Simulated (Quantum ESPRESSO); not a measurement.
## Li₃Sb (changed cell): field gradients at the nuclei

```yaml
crystal:
  lattice:
    - [0.00000, 3.28882, 3.23974]
    - [3.28882, 0.00000, 3.23974]
    - [3.28882, 3.28882, 0.00000]
  atoms:
    - { symbol: Li, position: [0.50000, 0.50000, 0.50000] }
    - { symbol: Li, position: [0.75000, 0.75000, 0.75000] }
    - { symbol: Li, position: [0.25000, 0.25000, 0.25000] }
    - { symbol: Sb, position: [0.00000, 0.00000, 0.00000] }
```
The cell was made here from a computed Materials Project entry: strained by -1 % along the cube axis and by +0.5 % across it, atoms relaxed (PBE without dispersion, pw.x of a modified build of Quantum ESPRESSO, symmetry kept). The parent is Li3Sb in Fm-3m; whether this form has been observed was not checked. Stability against distortions was not tested.

Principal values are ordered |Vxx| ≤ |Vyy| ≤ |Vzz|, η = (Vxx − Vyy)/Vzz, and C_Q = eQVzz/h is given by its size. Cores are frozen. Sb had no test against all-electron runs. Spin–orbit coupling is left out, a limit on Sb.

Quadrupole moments taken as inputs (sizes, barn, from the tables of PySCF and pymatgen): ⁷Li 0.0401, ¹²¹Sb 0.543.

Problem. What do the calculations give at each independent site (field gradients by PBE PAW (JTH datasets; density from pw.x of Quantum ESPRESSO, gradients reconstructed from it by a script), 20 Ha, k-mesh 6×6×6 through Γ)?

Solution. 
| site | site symmetry | Vzz (10²¹ V/m²) | η_Q | ∣C_Q∣ (MHz) |
|---|---|---|---|---|
| Li1 (atom 1) | 4/mmm | under 0.2 | – | under 0.19 (⁷Li) |
| Li2 (atoms 2, 3) | -4m2 | under 0.2 | – | under 0.19 (⁷Li) |
| Sb (atom 4) | 4/mmm | -0.54 | 0.00 | 7.15 (¹²¹Sb) |
